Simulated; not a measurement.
Harmonic vibrational thermodynamics of SiOs (CsCl type, Pm-3m) at fixed volume, the unnamed program at the LDA level (PAW). The rows extrapolate the 0 K crystal and know nothing of melting or changes of phase.

```tsv
T (K)	F_vib (meV/atom)	S (J/K per mol of atoms)	C_V (J/K per mol of atoms)
50	43.7	1.6	4.0
100	41.7	…	…
200	…	…	19.4
300	6.2	…	…
400	-24.2	32.5	23.3
600	-102.2	42.2	24.2
800	-197.2	49.2	24.5
1000	-305.0	54.7	24.7
```

Problem. Complete the blanks.

Solution. 
- 300, S (J/K per mol of atoms): 26.0
- 300, C_V (J/K per mol of atoms): 22.1
- 100, S (J/K per mol of atoms): 6.7
- 100, C_V (J/K per mol of atoms): 11.4
- 200, S (J/K per mol of atoms): 17.5
- 200, F_vib (meV/atom): 29.0

The workflow started from a Materials Project entry (that database holds measured and hypothetical structures alike); the Crystallography Open Database copy checked does not list it. COD files the formula under space group No. 198. Whether it is the stable phase at ambient conditions was not checked. The cell was relaxed with LDA under the symmetry of its start; whether a distortion lowers the energy is not shown. No spin polarisation was allowed. Scalar-relativistic: spin–orbit coupling is off unless named, which matters more the heavier the elements.

Potentials: the later of the program's two PAW sets.
